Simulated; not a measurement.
The relaxed structure here is a generated cell of PtSe2: the first start was made by placing the elements on the sites of a structure type, and the end was not matched to a known phase here, so it may be hypothetical. Known forms of PtSe2 include space group No. 164.

A relaxed structure of PtSe$_{2}$. All values below come from r2SCAN (plane waves to 500 eV, PAW, scalar-relativistic).

```
CELL_PARAMETERS angstrom
     -2.52073     2.52073     5.82461
      2.52073    -2.52073     5.82461
      2.52073     2.52073    -5.82461
ATOMIC_POSITIONS crystal
  Pt 0.50000 0.50000 0.00000
  Pt 0.25000 0.75000 0.50000
  Se 0.71019 0.71019 0.00000
  Se 0.03981 0.53981 0.50000
  Se 0.28981 0.28981 0.00000
  Se 0.46019 0.96019 0.50000
```

**Question.** Find the space group and the Wyckoff positions (tolerance 0.01 Å).

**Answer.** Space group I4₁/amd, origin choice 1 (No. 141); a = 5.041 Å, b = 5.041 Å, c = 11.649 Å, α = 90.00°, β = 90.00°, γ = 90.00°

| atom | site | symmetry | x | y | z |
|---|---|---|---|---|---|
| Pt | 4b | -4m2 | 0.0000 | 0.0000 | 0.5000 |
| Se | 8e | 2mm. | 0.0000 | 0.0000 | 0.2898 |

This is the anatase type.

**Question.** Give the shortest distances between elements (the closest pairs, up to four, under 3.6 Å).

**Answer.** Pt–Se 2.45 Å; Se–Se 3.21 Å.

- Volume per atom: 24.67 Å³
- Density: 7.92 g/cm³
- Band gap: no gap (metallic)
- Density of states at the Fermi level: about 0.83 states/eV/atom (0.05 eV Fermi–Dirac broadening, 11×11×11 k-mesh)

No spin polarisation in the result.

The run could not lose the symmetry of its start, so the end can be a saddle point.
